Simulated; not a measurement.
Problem. Monolayer W2NS2 (M2XT2 MXene (fcc sites)-type, P-3m1 in the vacuum cell, 5 atoms) is relaxed with r²SCAN+D4 in a plane-wave PAW code. What in-plane lattice and thickness result?

Solution. a = 3.017 Å; 6.04 Å between the outermost nuclei.

Electronic character: metallic. Work function: 5.19 eV. Gap with spin–orbit coupling: none. Bader charges: S -0.73, W +1.56, N -1.67 e.

The layer was typed in or built on a layer type; whether it exists free-standing was not checked. Symmetry was held in the r²SCAN+D4 relaxation; whether a distortion lowers the energy is not shown. The workflow began spin-polarised and lost its moments. Spin–orbit coupling is left out wherever it is not named.

Potentials: the later of the program's two PAW sets.
